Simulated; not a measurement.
A starting guess for BP:

```
CELL_PARAMETERS angstrom
      2.99111     0.00000     0.00000
      0.00000     2.99111     0.00000
      0.00000     0.00000     5.26677
ATOMIC_POSITIONS crystal
  B  0.00000 0.50000 0.00000
  B  0.50000 0.00000 0.50000
  P  0.00000 0.00000 0.25000
  P  0.00000 0.00000 0.75000
```

Task: What pressure does plane-wave PAW PBE find here?

Result: 2.6 GPa.

Task: Cell and atoms are relaxed under the start's symmetry. What changes?

Result: The volume grows by 1.9 % and the energy changes by -2 meV/atom; space group P4_2/mmc. Structure at the end of this first relaxation, on a coarse k-mesh:
```
CELL_PARAMETERS angstrom
      3.00040     0.00000     0.00000
      0.00000     3.00040     0.00000
      0.00000     0.00000     5.33170
ATOMIC_POSITIONS crystal
  B  0.00000 0.50000 0.00000
  B  0.50000 0.00000 0.50000
  P  0.00000 0.00000 0.25000
  P  0.00000 0.00000 0.75000
```

The cell is a constructed one: a structure type filled with these elements; neither database checked (COD, Materials Project) lists it. It is not the phase usual at ambient conditions (space group No. 216). Symmetry was held in the PBE relaxation; its stability against distortions is not shown here.

Potentials: the later of the program's two PAW sets.
